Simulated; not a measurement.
Unnamed-code input:

Unnamed-code input:
```yaml
crystal:
  lattice:
    - [5.06, 0.0, 0.0]
    - [0.0, 5.06, 0.0]
    - [0.0, 0.0, 5.06]
  atoms:
    - { symbol: Tl, position: [0.0, 0.0, 0.0] }
    - { symbol: La, position: [0.0, 0.5, 0.5] }
    - { symbol: La, position: [0.5, 0.0, 0.5] }
    - { symbol: La, position: [0.5, 0.5, 0.0] }
kpoints:
  mp_grid: { grid: [7, 7, 7] }
hamiltonian:
  xc: r2scan
  pseudopotentials: { kind: paw }
scf:
  occupations: { method: gaussian, width: 0.1 }
relax:
  f_tol: 0.02
  max_steps: 150
  cell: {}
output: { eigenvalues: true }
```

Output (shortened):

```
Relaxation: its limit of steps is 150 (relax.max_steps)
Pseudopotentials: kind: paw
Pseudopotential: Tl, paw, valence charge 13
Pseudopotential: La, paw, valence charge 11
Functional definition: r2SCAN
Crystal: 4 atoms, lattice volume = 129.554 Å³
Basis set: ecut = 500 eV, 3287 PW (Γ), exchange–correlation on 160×160×160 points (64 copies of the dense FFT grid, shifted against one another)
Bands: 28, of which v1, the nominal top of the filled ones, is band 23 counted from 1 (22 counted from 0)
Symmetry: 48 space group operations
Space group: Pm-3m (ITA 221), of the structure as read, at distance tolerance 5.1e-5 Å
k-points: 20 of 343
PAW frozen core: Tl, regenerated for the run's functional
PAW frozen core: La, regenerated for the run's functional
Initial wavefunctions: pseudopotential atomic-orbital guess
Eigensolver: davidson
Functional: x = r2scan, c = r2scan; τ floored in thin density (d = 2e-4 eV/Å³)
SCF iter   1: F=—  HF=-30253.710608 eV  |F-HF|=—  |Δ(HF+E_count)|=         —  Δρ=9.50e-3  dr2=1.76e-1  dr2_τ=2.77e-2  ethr=1.77e-3  ⟨swp⟩=5.2  Hψ=2739  notcnv=0
all-band conjugate gradients solve this SCF's bands
preconditioner: auto → Kerker (q_TF=auto, 2.296 Å⁻¹)
SCF iter   2: F=—  HF=-30253.909566 eV  |F-HF|=—  |Δ(HF+E_count)|=   1.99e-1  Δρ=5.03e-3  dr2=6.59e-2  dr2_τ=1.52e-3  ethr=3.82e-4  ⟨swp⟩=3.0  Hψ=1344  notcnv=0  defer=1
SCF iter   3: F=—  HF=-30253.897138 eV  |F-HF|=—  |Δ(HF+E_count)|=   1.24e-2  Δρ=1.08e-3  dr2=3.05e-3  dr2_τ=1.72e-4  ethr=1.43e-4  ⟨swp⟩=4.0  Hψ=1107  notcnv=0  defer=1
SCF iter   4: F=—  HF=-30253.897876 eV  |F-HF|=—  |Δ(HF+E_count)|=   7.38e-4  Δρ=4.89e-4  dr2=6.17e-4  dr2_τ=4.61e-6  ethr=6.63e-6  ⟨swp⟩=3.0  Hψ=978  notcnv=0  defer=1
SCF iter   5: F=—  HF=-30253.898019 eV  |F-HF|=—  |Δ(HF+E_count)|=   1.43e-4  Δρ=1.10e-4  dr2=3.60e-5  dr2_τ=3.81e-7  ethr=1.34e-6  ⟨swp⟩=3.0  Hψ=1076  notcnv=0  defer=1
SCF iter   6: F=—  HF=-30253.898029 eV  |F-HF|=—  |Δ(HF+E_count)|=   9.97e-6  Δρ=4.23e-5  dr2=4.78e-6  dr2_τ=3.52e-8  ethr=7.83e-8  ⟨swp⟩=2.9  Hψ=1010  notcnv=0  defer=1
SCF iter   7: F=—  HF=-30253.898029 eV  |F-HF|=—  |Δ(HF+E_count)|=   1.48e-7  Δρ=1.99e-5  dr2=1.12e-6  dr2_τ=5.31e-9  ethr=1.04e-8  ⟨swp⟩=2.0  Hψ=648  notcnv=0  defer=1
SCF iter   8: F=—  HF=-30253.898029 eV  |F-HF|=—  |Δ(HF+E_count)|=   7.37e-8  Δρ=7.09e-6  dr2=1.40e-7  dr2_τ=7.07e-10  ethr=2.43e-9  ⟨swp⟩=2.1  Hψ=721  notcnv=0  defer=1
SCF iter   9: F=-30253.898029 eV  HF=-30253.898029 eV  |F-HF|=5.17e-10  |Δ(HF+E_count)|=   7.37e-9  Δρ=1.32e-6  dr2=2.74e-9  dr2_τ=1.05e-10  ethr=2.17e-10  ⟨swp⟩=8.1  Hψ=2715  notcnv=0
SCF 1 converged in 9 iterations: F = -30253.898029 eV  dr2 = 2.74e-9
relax step   1: F+E_penalty+E_count = -30253.89802948 eV  Δ(F+E_penalty+E_count) = +0.000e0 eV  max|allowed force component| = 0.0 eV/Å  Δτ_max = 0.0000 Å  P = +0.187 GPa  Ω = 129.554 Å³  (9 SCF iters, dr2 threshold 1.00e-7 eV, accepted)
density extrapolation: transplant  |δρ|_rms = 2.400e-2 e/Å³  SAD shift = 2.462e-3 e/Å³
Crystal: 4 atoms, lattice volume = 130.214 Å³
Initial density: handed on by an earlier stage of this run
Initial wavefunctions: those handed on with the density
iter 1 solved again at ethr=6.78e-7 eV; its pass at ethr=3.10e-3 eV (dr2=3.12e-4 eV) is discarded
SCF iter   1: F=—  HF=-30253.896769 eV  |F-HF|=—  |Δ(HF+E_count)|=         —  Δρ=3.26e-4  dr2=3.19e-4  dr2_τ=2.97e-4  ethr=6.78e-7  ⟨swp⟩=2.0  Hψ=3648  notcnv=0
preconditioner: auto → Kerker (q_TF=auto, 2.294 Å⁻¹)
SCF iter   2: F=—  HF=-30253.898291 eV  |F-HF|=—  |Δ(HF+E_count)|=   1.52e-3  Δρ=1.48e-4  dr2=8.12e-5  dr2_τ=1.90e-6  ethr=6.78e-7  ⟨swp⟩=2.0  Hψ=1027  notcnv=0
SCF iter   3: F=—  HF=-30253.898273 eV  |F-HF|=—  |Δ(HF+E_count)|=   1.77e-5  Δρ=4.71e-5  dr2=7.12e-6  dr2_τ=2.18e-7  ethr=1.76e-7  ⟨swp⟩=2.1  Hψ=687  notcnv=0
SCF iter   4: F=—  HF=-30253.898272 eV  |F-HF|=—  |Δ(HF+E_count)|=   8.13e-7  Δρ=1.07e-5  dr2=1.63e-7  dr2_τ=1.88e-8  ethr=1.55e-8  ⟨swp⟩=2.0  Hψ=823  notcnv=0
SCF iter   5: F=-30253.898272 eV  HF=-30253.898272 eV  |F-HF|=4.21e-9  |Δ(HF+E_count)|=   5.48e-8  Δρ=3.11e-6  dr2=1.41e-8  dr2_τ=2.69e-10  ethr=1.89e-10  ⟨swp⟩=7.2  Hψ=2836  notcnv=0
SCF 2 converged in 5 iterations: F = -30253.898272 eV  dr2 = 1.41e-8
relax step   2: F+E_penalty+E_count = -30253.89827211 eV  Δ(F+E_penalty+E_count) = -2.426e-4 eV  max|allowed force component| = 0.0 eV/Å  Δτ_max = 0.0000 Å  P = -0.017 GPa  Ω = 130.214 Å³  energy of the carried Pulay correction = -1.037e-4 eV  (5 SCF iters, dr2 threshold 8.71e-8 eV, accepted)
Crystal: 4 atoms, lattice volume = 130.214 Å³
Initial wavefunctions: pseudopotential atomic-orbital guess (no wavefunctions were taken with the density)
iter 1 solved again at ethr=5.01e-8 eV; its pass at ethr=3.10e-3 eV (dr2=2.30e-5 eV) is discarded
SCF iter   1: F=—  HF=-30253.898365 eV  |F-HF|=—  |Δ(HF+E_count)|=         —  Δρ=9.83e-6  dr2=2.29e-8  dr2_τ=1.50e-8  ethr=5.01e-8  ⟨swp⟩=4.2  Hψ=4543  notcnv=0
preconditioner: auto → Kerker (q_TF=auto, 2.294 Å⁻¹)
SCF iter   2: F=—  HF=-30253.898369 eV  |F-HF|=—  |Δ(HF+E_count)|=   3.56e-6  Δρ=5.28e-6  dr2=9.10e-9  dr2_τ=6.16e-9  ethr=4.98e-11  ⟨swp⟩=3.0  Hψ=1386  notcnv=0
SCF iter   3: F=—  HF=-30253.898369 eV  |F-HF|=—  |Δ(HF+E_count)|=   2.26e-7  Δρ=9.25e-7  dr2=6.00e-10  dr2_τ=2.41e-10  ethr=1.98e-11  ⟨swp⟩=2.0  Hψ=1029  notcnv=0
SCF iter   4: F=—  HF=-30253.898369 eV  |F-HF|=—  |Δ(HF+E_count)|=   2.54e-9  Δρ=5.72e-7  dr2=2.59e-10  dr2_τ=6.18e-11  ethr=1.30e-12  ⟨swp⟩=3.0  Hψ=1032  notcnv=0
SCF iter   5: F=-30253.898369 eV  HF=-30253.898369 eV  |F-HF|=0.00e0  |Δ(HF+E_count)|=   1.76e-9  Δρ=8.56e-8  dr2=5.65e-12  dr2_τ=6.87e-13  ethr=1.00e-12  ⟨swp⟩=5.1  Hψ=2869  notcnv=0
SCF 3 converged in 5 iterations: F = -30253.898369 eV  dr2 = 5.65e-12
relax step   3: F+E_penalty+E_count = -30253.89836883 eV  Δ(F+E_penalty+E_count) = -9.672e-5 eV  max|allowed force component| = 0.0 eV/Å  Δτ_max = 0.0000 Å  P = -0.018 GPa  Ω = 130.214 Å³  stress off target by 1.75e-2 GPa  SCF on the basis re-selected at this cell (its energy is not comparable with the rows above)  (5 SCF iters)
basis re-selected at this cell: Δ(F+E_penalty+E_count) = -9.672e-5 eV, ΔP =  0.000 GPa vs the last step
the relaxation is at rest under the 48 symmetry operations that the run kept from its start: a minimum is not shown …
SCF converged after 5 iterations
Stability not checked (too_few_readings)
Free energy (F): -30253.898369 eV
Harris-Foulkes:  -30253.898369 eV  (|F-HF|=0.00e0)
Internal energy: -30253.866358 eV  (E = F + TS)
E sigma→0 (E₀):  -30253.882364 eV
Entropy (-TS):   -0.032011 eV (-8.003 meV/atom)
Fermi energy:    11.894768 eV
--- Per-component energies (eV) ---
  E_band       = -104.524297
  E_kinetic    = 916.929203
  E_local      = -1838.938513  (includes V_loc(G=0)·N_el)
  E_nonlocal   = 595.187290
  E_hartree    = 647.129729
  E_xc         = -614.844103
  E_vxc        = -638.947281  (∫ρ·V_xc dr)
  E_paw        = -26505.736876  (= ΣΔE_a)
  E_vpaw       = -470.178832  (= ΣTr[D̂ρ^β])
  E_aug_tail   = 0.000019  (compensation charges beyond the density's cutoff)
  E_vtau       = 37.164374  (kinetic-family band-sum trace: ∫τ·v_τ [+ j·A + Jᵃ·Aᵃ] dr)
  E_ewald      = -3454.838405
  E_core_change = 1.245298  (= ΣΔE_core)
  E_smearing   = -0.032011  (= −TS)
  E_closure    = 0.000000  (closes the sum)
  Σ components = -30253.898369   (vs F -30253.898369, Δ=0.00e0)
  [band-id]    e_kinetic+e_local+e_nonlocal+2·e_hartree+e_vxc+e_vpaw+e_augmentation_tail+e_vtau = -104.524284   (vs E_band -104.524297, Δ=1.37e-5)
--- Forces (eV/Å), atoms counted from 1 ---
  atom   1  Tl     0.00000000     0.00000000     0.00000000
  atom   2  La     0.00000000     0.00000000     0.00000000
  atom   3  La     0.00000000     0.00000000     0.00000000
  atom   4  La     0.00000000     0.00000000     0.00000000
  max |Σ_I F_I| component: 0.0 eV/Å
--- Stress (GPa, compression-positive) ---
       -0.017544       0.000000       0.000000
        0.000000      -0.017544       0.000000
        0.000000       0.000000      -0.017544
  P = ⅓ Tr σ = -0.0175 GPa (-0.175 kbar)
  The stress holds the Pulay correction. Without it, at fixed plane waves, as pw.x and ABINIT print it: P = -0.0425 GPa
  The stress includes an estimate of the error left by incomplete SCF convergence (largest component 0.0000 GPa).
--- Band table (eV; the first three rows and the last of 20) ---
  k-point 0: bands = ["-22.2335", "-21.8880", "-21.8880", "-6.0913", "-6.0913", "-6.0913", "-5.1949", "-5.1949", "-5.1949", "-4.7552", "-4.7552", "-4.7552", "0.4840", "0.4840", "0.4840", "0.4939", "0.4939", "4.6935", "8.9791", "11.0359", "11.0359", "11.0359", "11.1756", "11.1756", "12.7466", "12.7466", "12.7466", "13.5084"]
  k-point 1: bands = ["-22.2187", "-21.9035", "-21.8877", "-6.0571", "-6.0571", "-6.0408", "-5.2129", "-5.2129", "-5.2067", "-4.8413", "-4.7838", "-4.7838", "0.4846", "0.4954", "0.4954", "0.5011", "0.5029", "4.8335", "9.1838", "10.8760", "11.0749", "11.0825", "11.0825", "11.3701", "12.5998", "12.6769", "12.6769", "13.4491"]
  k-point 2: bands = ["-22.1785", "-21.9451", "-21.8871", "-5.9677", "-5.9677", "-5.8928", "-5.2696", "-5.2696", "-5.2328", "-5.0675", "-4.8445", "-4.8445", "0.4858", "0.5174", "0.5210", "0.5210", "0.5228", "5.1879", "9.7093", "10.0837", "11.1094", "11.1094", "11.1719", "11.9027", "12.7370", "12.7370", "12.7706", "13.2970"]
  k-point 19: bands = ["-22.0125", "-21.9951", "-21.9951", "-6.5583", "-5.9462", "-5.9347", "-5.9347", "-4.8513", "-4.8513", "-4.7717", "-4.7691", "-4.7691", "0.4934", "0.4938", "0.4938", "0.5457", "0.5457", "5.1596", "10.6450", "10.9586", "10.9586", "11.7484", "11.9926", "11.9926", "13.1835", "13.1941", "13.1941", "13.4846"]
  band table: 28 of 28 bands, residual norms ≤ 1.0e-3 eV
--- Relaxed structure (2 steps of the walk, 2 accepted, 1 SCFs on fresh bases) ---
  F+E_penalty+E_count = -30253.89836883 eV   max|allowed force component| = 0.0 eV/Å   (the final SCF, on the basis selected at the relaxed cell)
to start a new deck from the relaxed geometry:
  cell:  # Å, volume = 130.2137 Å³
    - [5.068571275698769, 0.0, 0.0]
    - [0.0, 5.068571275698769, 0.0]
    - [0.0, 0.0, 5.068571275698769]
  atoms:
    - { symbol: Tl, position: [0.0, 0.0, 0.0] }
    - { symbol: La, position: [0.0, 0.5, 0.5] }
    - { symbol: La, position: [0.5, 0.0, 0.5] }
    - { symbol: La, position: [0.5, 0.5, 6.681911775230489e-52] }
```

Cost: roughly 30 core-seconds on shared cores.

The workflow started from an entry of the Crystallography Open Database (COD). Whether it is the stable phase at ambient conditions was not checked. The r²SCAN relaxation kept the symmetry of its start; whether a distortion lowers the energy is not shown. Scalar-relativistic: spin–orbit coupling is off unless named, which matters more the heavier the elements.

Potentials: the later of the program's two PAW sets.

The unnamed code is a plane-wave DFT program.
